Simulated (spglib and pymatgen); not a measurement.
```yaml
crystal:
  lattice:
    - [5.74112, 0.00000, 0.00000]
    - [0.00000, 6.22163, 0.00000]
    - [0.00000, 0.00000, 2.98876]
  atoms:
    - { symbol: Ge, position: [0.83039, 0.37320, 0.00000] }
    - { symbol: Ge, position: [0.16961, 0.62680, 0.00000] }
    - { symbol: Ge, position: [0.33039, 0.12680, 0.50000] }
    - { symbol: Ge, position: [0.66961, 0.87320, 0.50000] }
    - { symbol: Pt, position: [0.00000, 0.00000, 0.00000] }
    - { symbol: Pt, position: [0.50000, 0.50000, 0.50000] }
```

Question: Write the same structure as an XYZ file.

Answer: 
```xyz
6
Lattice="5.7411 0.0000 0.0000 0.0000 6.2216 0.0000 0.0000 0.0000 2.9888" Properties=species:S:1:pos:R:3 pbc="T T T"
Ge     4.7674     2.3219     0.0000
Ge     0.9738     3.8997     0.0000
Ge     1.8968     0.7889     1.4944
Ge     3.8443     5.4327     1.4944
Pt     0.0000     0.0000     0.0000
Pt     2.8706     3.1108     1.4944
```

The structure is the DFT-relaxed one (GGA, GGA+U or r2SCAN) of Materials Project entry mp-1543. By spglib and pymatgen, symprec 0.01 Å.
